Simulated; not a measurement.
Input:

Li2O2:
Space group P6₃/mmc (No. 194); a = b = 3.1121 Å, c = 7.5944 Å, α = β = 90.00°, γ = 120.00°

```csv
atom,site,symmetry,x,y,z
Li,2a,-3m.,0.0000,0.0000,0.0000
Li,2c,-6m2,0.3333,0.6667,0.2500
O,4f,3m.,0.6667,0.3333,0.1494
```

This is the r²SCAN-relaxed structure.

Task: All from r²SCAN (plane waves, PAW), unless another level is named. Predict the Bader charges.

Result: Li +0.89 to +0.90, O -0.89 e.

Space group P6_3/mmc. The workflow started from a Materials Project entry (that database holds measured and hypothetical structures alike); the Crystallography Open Database files this formula in space group No. 194, but the cells were not matched. Its standing as an ambient phase is unchecked. Symmetry was held in the r²SCAN relaxation; whether a distortion lowers the energy is not shown.

Potentials: the later of the program's two PAW sets.
